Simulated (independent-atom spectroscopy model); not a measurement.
# Data sheet for Rb₂RhF₆ from an independent-atom model

Density 4.471 g/cm³ (from a DFT-relaxed cell); formula mass 388 g/mol; mass fractions Rb 44.1 %, Rh 26.5 %, F 29.4 %.

**Microprobe k-ratios.** k-ratios are calculated against notional pure-element standards by Monte Carlo with 8000 tracks; absorption is included, secondary fluorescence is not, and H to Be give no line. Absorption of lines under 1 keV comes from tables that are poor there, so their k-ratios are uncertain by tens of per cent; lines near an edge of the matrix are ill-defined too.

Beam 10 keV at normal incidence, take-off angle 52.5°.

| line | mass share (%) | k-ratio | k / mass fraction | escaping fraction | mean depth (nm) |
| --- | --- | --- | --- | --- | --- |
| Rb Lα | 44.1 | 0.386 | 0.88 | 0.87 | 190 |
| Rh Lα | 26.5 | 0.226 | 0.85 | 0.90 | 180 |
| F Kα | 29.4 | 0.199 | 0.68 | 0.51 | 210 |

**Electron backscattering and penetration.** Monte Carlo simulation with 6000 electron tracks, free-atom Dirac elastic cross sections and the Joy-Luo stopping power; no straggling, secondaries or channelling.

Beam tilt 60° from the normal.

| beam (keV) | backscatter coefficient | mean exit energy / beam energy | depth holding 99 % of tracks (nm) | median deposition depth (nm) | radius holding 90 % of exits (nm) |
| --- | --- | --- | --- | --- | --- |
| 7 | 0.48 | 0.75 | 330 | 84 | 210 |
| 10 | 0.49 | 0.76 | 590 | 150 | 370 |
| 30 | 0.50 | 0.78 | 3800 | 980 | 2300 |

Timing: of two timed runs behind this (inputs of 9 atoms), the shorter needed 0.44 s of wall time and the longer 1.1 s, on one thread of Intel Xeon at 2.6 GHz (Ice Lake). The hosts were shared, so the times are rough.
